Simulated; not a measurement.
Ga$_{2}$O$_{3}$:
```cif
data_Ga4O6
_chemical_formula_sum 'Ga4 O6'
_space_group_name_H-M_alt 'P 1'
_space_group_IT_number 1
_cell_length_a 6.32566
_cell_length_b 6.32566
_cell_length_c 5.80972
_cell_angle_alpha 76.701
_cell_angle_beta 103.299
_cell_angle_gamma 152.123
loop_
_space_group_symop_operation_xyz
  'x, y, z'
loop_
_atom_site_label
_atom_site_type_symbol
_atom_site_fract_x
_atom_site_fract_y
_atom_site_fract_z
_atom_site_occupancy
Ga1 Ga 0.34125 0.65875 0.68554 1
Ga2 Ga 0.65875 0.34125 0.31446 1
Ga3 Ga 0.90955 0.09045 0.20471 1
Ga4 Ga 0.09045 0.90955 0.79529 1
O1 O 0.50375 0.49625 0.74406 1
O2 O 0.49625 0.50375 0.25594 1
O3 O 0.82678 0.17322 0.43724 1
O4 O 0.17322 0.82678 0.56276 1
O5 O 0.16525 0.83475 0.10946 1
O6 O 0.83475 0.16525 0.89054 1
```

Relaxed with PBEsol.

### Question
Give the optical modes at the zone centre with their infrared activity from DFPT, PBEsol in a plane-wave PAW code.

### Answer
Transverse frequencies, without the LO–TO term; a row sums one degenerate level.

```csv
ω (cm⁻¹),degeneracy,IR ((D/Å)²/amu),activity,symmetry
106,1,0.00,IR-inactive,Ag
108,1,0.00,IR-inactive,Bg
142,1,0.00,IR-inactive,Bg
148,1,0.13,IR,Au
160,1,0.00,IR-inactive,Ag
188,1,11.22,IR,Bu
189,1,0.00,IR-inactive,Ag
246,1,8.13,IR,Bu
269,1,0.63,IR,Bu
294,1,14.42,IR,Au
307,1,0.00,IR-inactive,Ag
337,1,0.00,IR-inactive,Ag
343,1,0.00,IR-inactive,Bg
344,1,5.16,IR,Bu
383,1,0.00,IR-inactive,Ag
413,1,29.55,IR,Bu
437,1,24.38,IR,Au
451,1,0.00,IR-inactive,Ag
462,1,0.00,IR-inactive,Bg
548,1,32.27,IR,Bu
603,1,0.00,IR-inactive,Ag
630,1,0.00,IR-inactive,Bg
631,1,0.00,IR-inactive,Ag
640,1,13.26,IR,Au
662,1,8.58,IR,Bu
714,1,4.68,IR,Bu
733,1,0.00,IR-inactive,Ag
```

### Question
How high does the top mode go among those that the LO–TO term moves?

### Answer
733 cm⁻¹ for q along x, 732 cm⁻¹ for q along y, 759 cm⁻¹ for q along z.

Space group C2/m. Symmetry was held in the PBEsol relaxation; of distortions, only those at the zone centre were tested.

Potentials: the earlier of the program's two PAW sets. The files were generated under PBE; for other functionals the program regenerates the frozen cores, and for LDA and PBEsol the local potential too.
